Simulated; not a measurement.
BAs:
Space group P6₂22 (No. 180); a = b = 3.4290 Å, c = 7.4026 Å, α = β = 90.00°, γ = 120.00°

```tsv
atom	site	symmetry	x	y	z
B	3d	222	0.5000	0.0000	0.5000
As	3c	222	0.5000	0.0000	0.0000
```

Relaxed with PBEsol.

Task: Decompose the optical modes at the zone centre into irreducible representations, and say which are infrared and Raman allowed.

Result: Point group 622: Γ_opt = A2 + 2B1 + 2B2 + 3E1 + 2E2. Infrared: A2, E1. Raman: E1, E2.

Task: Assign frequencies (DFPT, PBEsol in a plane-wave PAW code; without the LO–TO term).

Result: B1 170, B2 170, E1 174, E2 268, B1 419, E1 499, A2 615, E2 633, E1 660, B2 664 cm⁻¹.

Subscripts of B labels follow the axes of the standard setting.

Space group P6_222. The start of the workflow was typed in or built on a structure type; neither database checked (COD, Materials Project) lists it. It is not the phase usual at ambient conditions (space group No. 216). Symmetry was held in the PBEsol relaxation; of distortions, only those at the zone centre were tested. Its formation energy is positive at this level, so the cell may be metastable or incomplete.

Potentials: the earlier of the program's two PAW sets. The files were generated under PBE; for other functionals the program regenerates the frozen cores, and for LDA and PBEsol the local potential too.
